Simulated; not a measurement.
Co2N:
Space group Pnnm (No. 58); a = 4.223 Å, b = 4.484 Å, c = 2.791 Å, α = 90.00°, β = 90.00°, γ = 90.00°

```tsv
atom	site	symmetry	x	y	z
Co	4g	..m	0.2698	0.3246	0.0000
N	2a	..2/m	0.0000	0.0000	0.0000
```

Relaxed at zero pressure with PBEsol in a plane-wave PAW code.

Problem. The volume is lowered by 9 % and shape and atoms relax at that volume. What pressure results, and how do the axes share the change?

Solution. 32.9 GPa; a -3.9 %, b -2.0 %, c -3.3 %; the energy rises by 74 meV/atom.

Problem. Give the new structure.

Solution. 
Space group Pnnm (No. 58); a = 4.059 Å, b = 4.392 Å, c = 2.698 Å, α = β = γ = 90.00°

```tsv
atom	site	symmetry	x	y	z
Co	4g	..m	0.2560	0.3328	0.0000
N	2a	..2/m	0.0000	0.0000	0.0000
```

The phase is kept; no other phase was compared at this pressure.

The workflow started from an entry of the Crystallography Open Database (COD). Its standing as an ambient phase is unchecked. The cell was relaxed with PBEsol under the symmetry of its start; its stability against distortions is not shown here. The workflow began spin-polarised and lost its moments.

Potentials: the later of the program's two PAW sets.
